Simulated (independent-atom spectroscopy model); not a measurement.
**Ion backscattering of Er₃Al₃CoGe₂**

Material: Er₃Al₃CoGe₂, density 7.649 g/cm³ (from a DFT-relaxed cell). Calculated for a thin film: kinematic factor at the mean atomic weight, Rutherford cross section in the laboratory frame with L'Ecuyer screening, area = atoms × cross section. Energy loss, isotope splitting and nuclear resonances are left out, resolution is ideal, and atoms about as light as the ion give no peak.

Conditions: 2 MeV ⁴He ions, scattering angle 120°.

| energy (keV) | assignment | relative intensity | kinematic factor | cross section (b/sr) |
| --- | --- | --- | --- | --- |
| 1277 | Al | 3.6 | 0.6384 | 0.379 |
| 1631 | Co | 5.3 | 0.8154 | 1.66 |
| 1695 | Ge | 14.9 | 0.8475 | 2.34 |
| 1861 | Er | 100.0 | 0.9307 | 10.5 |
